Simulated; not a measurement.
A generated cell, not matched to a known phase here, of W$_{4}$N$_{5}$: I4/m (No. 87), tI18; a = b = 6.758 Å, c = 4.155 Å, α = β = γ = 90.00°; W 8h (0.386, 0.224, 0.000); N 2b (0.000, 0.000, 0.500); N 8h (0.088, 0.321, 0.000). Calculation: PBEsol (plane waves to 420 eV, PAW, scalar-relativistic). Element references, the lowest calculated here: W (Im-3m), N (Pa-3); gases are represented by their molecular solids.

Task: Predict the formation energy of this I4/m form of W4N5 from the elements from PBEsol.

Result: -0.29 eV/atom.

A lower structure of this composition may exist, and whether it forms at all is not checked here.

Static energies, no anion corrections, no zero-point energy. Values are rounded to 0.01 eV/atom. Not shown to be the ambient phase of their composition (a lower form may be missing, and a cell relaxed within its start's symmetry can be a saddle point): W4N5 (I4/m). Spin-orbit coupling is missing from these energies, which matters for elements this heavy. The compounds carry no spin polarisation.
